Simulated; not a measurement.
Values for one crystal, relaxed and computed with plane-wave PAW r²SCAN; other levels are named.

```yaml
volume_per_atom: 16.76 Å³
electronic_character: metallic (no gap)
hill_bulk_and_shear_moduli: 98.6 and 40.8 GPa
Pressure derivative B′: 4.5
Formation energy from the elements (no fitted shifts): -0.030 eV/atom
Gap with spin–orbit coupling: none (metallic)
Poisson's ratio: 0.32
```

### Question
Which compound is it?
A) MnSi, P2_13 (Mn on 4a, Si on 4a)
B) Re2C, P6_3/mmc (Re on 4f, C on 2c)
C) CeP, rock salt
D) GaP, rock salt

### Answer
D, GaP, rock salt

Space group Fm-3m (rock salt). The start of the workflow was typed in or built on a structure type; neither database checked (COD, Materials Project) lists it. It is not the phase usual at ambient conditions (space group No. 216). The cell was relaxed with r²SCAN under the symmetry of its start; its stability against distortions is not shown here. As this level gives no gap, shear constants depend on the k-mesh and smearing (Fermi–Dirac, 0.1 eV here). The references are the lowest solids computed at this level, not always the standard phases. Spin–orbit coupling is left out wherever it is not named.

Potentials: the later of the program's two PAW sets.
